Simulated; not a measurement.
Q: Each is relaxed and computed with DFT-PBE with PAW potentials. Which is the only one with a gap?
(A) GeMo2, P6_3/mmc (Ge on 2c, Mo on 2a, Mo on 2d)
(B) Mn2Ge, P4/nmm (Mn on 2a, Mn on 2c, Ge on 2c)
(C) GeS, P4/nmm (Ge on 2c, S on 2a)
(D) GeW2, P6_3/mmc (Ge on 2c, W on 2a, W on 2d)

A: C, GeS, P4/nmm (Ge on 2c, S on 2a). GeS: gap 0.53 eV (indirect); GeW2: metal; GeMo2: metal; Mn2Ge: metal. Spin orders computed, not proven ground states: Mn2Ge, P4/nmm (Mn on 2a, Mn on 2c, Ge on 2c) ferrimagnetic. Constructed cells (a structure type filled with these elements, in neither database checked): GeS, P4/nmm (Ge on 2c, S on 2a); GeW2, P6_3/mmc (Ge on 2c, W on 2a, W on 2d); GeMo2, P6_3/mmc (Ge on 2c, Mo on 2a, Mo on 2d); Mn2Ge, P4/nmm (Mn on 2a, Mn on 2c, Ge on 2c). Weakly bound layers, chains or molecules computed without a dispersion correction, so cells and soft constants are ill determined: GeS, P4/nmm (Ge on 2c, S on 2a). All cells were relaxed under the symmetry of their starts (and spin orders); stability against distortions was not tested throughout. Rows with no word on spin ran without spin polarisation. Spin–orbit coupling is left out wherever it is not named.

Potentials: the later of the program's two PAW sets.
